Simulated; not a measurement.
SrTe:
```cif
data_SrTe
_chemical_formula_sum 'Sr1 Te1'
_space_group_name_H-M_alt 'P 1'
_space_group_IT_number 1
_cell_length_a 4.75078
_cell_length_b 4.75078
_cell_length_c 4.75078
_cell_angle_alpha 60.000
_cell_angle_beta 60.000
_cell_angle_gamma 60.000
loop_
_space_group_symop_operation_xyz
  'x, y, z'
loop_
_atom_site_label
_atom_site_type_symbol
_atom_site_fract_x
_atom_site_fract_y
_atom_site_fract_z
_atom_site_occupancy
Sr1 Sr 0.00000 0.00000 0.00000 1
Te1 Te 0.50000 0.50000 0.50000 1
```

This is the PBE-relaxed structure.

**Question.** All from plane-wave PAW PBE, unless another level is named. Predict the hole effective mass, band 3 of 3 at the edge.

**Answer.** 0.16 along [100], 0.17 along [110], 0.18 along [111] (mₑ).

**Question.** And the smallest direct gap on the standard path?

**Answer.** 2.50 eV.

**Question.** What about the electron effective mass?

**Answer.** 0.26, 0.26, 1.3 mₑ (principal values).

**Question.** What about the weight of the valence-edge state by species (Voronoi cells)?

**Answer.** Te 91 %, Sr 9 %.

**Question.** And the valence-band maximum?

**Answer.** at Γ.

Space group Fm-3m (rock salt). The PBE relaxation kept the symmetry of its start. Scalar-relativistic: spin–orbit coupling is off unless named, which matters more the heavier the elements.

Potentials: the later of the program's two PAW sets.
